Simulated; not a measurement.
CsCuF4 in space group I4/mcm (No. 140; Cs on 4a, Cu on 4d, F on 16l) at seven volumes, the unnamed program at the r²SCAN level (PAW), shape and atoms relaxed at each. One row is withheld.

| V (Å³/atom) | P (GPa) | gap on the k-mesh (eV) |
|---|---|---|
| 17.887 | 1.60 | 2.04 |
| 18.477 | 0.99 | 2.05 |
| 19.067 | ? | ? |
| 19.656 | 0.00 | 2.07 |
| 20.246 | -0.40 | 2.09 |
| 20.836 | -0.75 | 2.10 |
| 21.425 | -1.06 | 2.12 |

### Question
Fit the shown pressures and predict the withheld one.

### Answer
Third-order Birch–Murnaghan: P = (3/2)B₀(x^(7/2) − x^(5/2))[1 + (3/4)(B′ − 4)(x − 1)] with x = (V₀/V)^(2/3). Least squares on the six rows gives V₀ = 19.658 Å³/atom, B₀ = 14.33 GPa, B′ = 3.56. At V = 19.067, x = 1.0206 and P = 0.46 GPa. The run itself gave 0.46 GPa.

### Question
Do the same for the gap.

### Answer
A parabola in y = ln(V/V₀) gives E_g = 2.07 + (0.4)y + (1)y² eV; at y = -0.0305 that is 2.06 eV. The run gave 2.06 eV.

The workflow started from a Materials Project entry (that database holds measured and hypothetical structures alike); the Crystallography Open Database copy checked does not list it. Whether it is the stable phase at ambient conditions was not checked. Symmetry was held in the r²SCAN relaxation; whether a distortion lowers the energy is not shown. No spin polarisation was allowed. No Hubbard U is applied. Spin–orbit coupling is left out wherever it is not named.

Potentials: the later of the program's two PAW sets.
